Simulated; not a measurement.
V2SiN in space group P6_3/mmc (No. 194; V on 4f, Si on 2d, N on 2a), PBEsol in a plane-wave PAW code, all energies at zero smearing, with the estimated change up to a 700 eV cutoff added, with one set of potentials and settings (totals compare only within such a set). Cell of 8 atoms (4 V, 2 Si, 2 N): -13548.467 eV.

```json
[
 {"element": "V", "reference phase": "Im-3m, 1 atoms in the cell", "E (eV/atom)": "-2885.2974"},
 {"element": "Si", "reference phase": "Fd-3m, 2 atoms in the cell", "E (eV/atom)": "-621.4938"},
 {"element": "N", "reference phase": "Pa-3, 8 atoms in the cell", "E (eV/atom)": "-378.4910"}
]
```

Formation energy per atom, worked out: (-13548.467 − 4×(-2885.2974) − 2×(-621.4938) − 2×(-378.4910))/8 = -0.913 eV/atom (-88 kJ per mol of atoms), at 0 K, without zero-point energy or fitted corrections.

The start of the workflow was typed in or built on a structure type; neither database checked (COD, Materials Project) lists it. Its standing as an ambient phase is unchecked. The PBEsol relaxation kept the symmetry of its start; its stability against distortions is not shown here. The workflow began spin-polarised and lost its moments. The references are the lowest solids computed at this level, not always the standard phases (solids in place of the gases).

Potentials: the earlier of the program's two PAW sets. The files were generated under PBE; for other functionals the program regenerates the frozen cores, and for LDA and PBEsol the local potential too.
